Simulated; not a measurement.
ThOs$_{2}$: reading a single point

```xyz
6
Lattice="0.0000 3.8973 3.8973 3.8973 0.0000 3.8973 3.8973 3.8973 0.0000" Properties=species:S:1:pos:R:3 pbc="T T T"
Os    4.8716    4.8716    4.8716
Os    4.8716    2.9230    2.9230
Os    2.9230    2.9230    4.8716
Os    2.9230    4.8716    2.9230
Th    0.0000    0.0000    0.0000
Th    1.9486    1.9486    1.9486
```

Single point with r2SCAN, no spin polarisation. Cutoff 500 eV, PAW datasets, 6×6×6 Γ-centred k mesh, gaussian filling (width 0.0222 eV).

(1) Which element gives electrons and which takes them?

(2) Describe some of the short contacts.

(3) Is it stable against the elements?

(4) Metal or insulator?

(5) What does the stress say?

Origin: a database entry at a rescaled volume.

Answers

(1) Bader charges in e: Th +1.66, Os -0.83. In the mean Th gives up most and Os takes most.

(2) Os–Os at 2.76 Å: least valence density 0.42 e/Å³ and ELF 0.38 there. Os–Th at 3.23 Å: least valence density 0.23 e/Å³ and ELF 0.22 there. Th–Th at 3.38 Å: least valence density 0.13 e/Å³ and ELF 0.05 there. These are pseudo-fields; inside the PAW spheres they differ from the all-electron ones.

(3) -0.22 eV an atom against the elements' usual phases (free molecules for gases, crystals otherwise, with no correction for O₂ or N₂), so it is bound against them; other compounds may still compete. Relaxing would lower it.

(4) It is a metal, with about 4.5 states/eV a cell as the mean within 0.25 eV of the Fermi level, mostly Os d (69 %) and Th d (18 %).

(5) The pressure is -8.1 GPa (compression positive), so with the atoms held at these fractions the cell would first shrink.

Cost: the run behind this (6 atoms in its input) took 43 s (wall time) on one thread (processor not recorded). Command: `dft run input.yaml --threads 1 --pin off --max-ram 2560MiB --backend cpu --events-out ev --progress --plain --runs-dir out`. The program was a development build.
